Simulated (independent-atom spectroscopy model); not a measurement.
## Angle-resolved photoemission from 2 nm VO₂ on GaN

Calculated: angle-resolved photoelectron peak ratio of a uniform film on a substrate, with effective attenuation lengths from TPP-2M inelastic mean free paths (nominal band gaps) corrected for elastic scattering by the single-scattering albedo, Dirac-Hartree-Slater cross sections, magic-angle geometry in the dipole approximation. Angles are from the surface normal. Film VO₂ (4.04 g/cm³) on GaN (6.15 g/cm³), photon energy 9251.7 eV, peaks V 1s (film) and Ga 2s (substrate).

Attenuation lengths: 5.76 nm for the film peak in the film, 11.0 nm for the substrate peak in the film and 9.61 nm in the substrate.

The ratio is R = R∞·[1 − exp(−d/(L_f cos θ))]/exp(−d/(L_s cos θ)), with L_f and L_s the first two lengths and R∞ = 2.082 the ratio of the bulk signals, which holds the third.

```
emission angle (°)  film/substrate ratio
                 0                 0.732
                10                 0.744
                20                 0.780
                30                 0.848
                40                 0.961
                45                  1.04
                50                  1.15
                55                  1.30
```
